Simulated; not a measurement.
An input:

Input:
```yaml
crystal:
  lattice:
    - [0.0, 2.0023334771, 2.0023334771]
    - [2.0023334771, 0.0, 2.0023334771]
    - [2.0023334771, 2.0023334771, 0.0]
  atoms:
    - { symbol: Li, position: [0.0, 0.0, 0.0] }
    - { symbol: H, position: [0.5, 0.5, 0.5] }
kpoints:
  mp_grid: { grid: [12, 12, 12] }
  band_path:
    path:
      - [[0.0, 0.0, 0.0], [0.5, 0.0, 0.5], [0.625, 0.25, 0.625]]  # Γ-X-U
      - [[0.375, 0.375, 0.75], [0.0, 0.0, 0.0], [0.5, 0.5, 0.5], [0.5, 0.25, 0.75], [0.5, 0.0, 0.5]]  # K-Γ-L-W-X
      - [VBM, CBM]
    npoints: 18
hamiltonian:
  xc: r2scan
  pseudopotentials: { kind: paw }
scf:
  n_extra_bands: 8
  convergence: { dr2_threshold: 0.0000000001 }
  occupations: { method: fixed }
checkpoint: { write: static.run }
output:
  forces: true
  stress: true
  eigenvalues: true
  cutoff_correction: 700 eV
  dos:
    e_range: [-15.0, 12.0]
    de: 0.05
    nscf_kmesh: { grid: [18, 18, 18] }
    projected: { site_lists: { cell: [H, Li] } }
```

Question: How many symmetry operations and irreducible k-points will the run report?

Answer: 48 operations, 72 of 1728 k-points.

Question: With a cutoff of 500 eV, how many plane waves at Γ?

Answer: 411.

It took about 7 core-seconds (a rough figure) on shared server cores.

Space group Fm-3m (rock salt). Symmetry was held in the r²SCAN relaxation; phonons on a q-mesh show no instability.

Potentials: the later of the program's two PAW sets.

The program is a plane-wave DFT code.
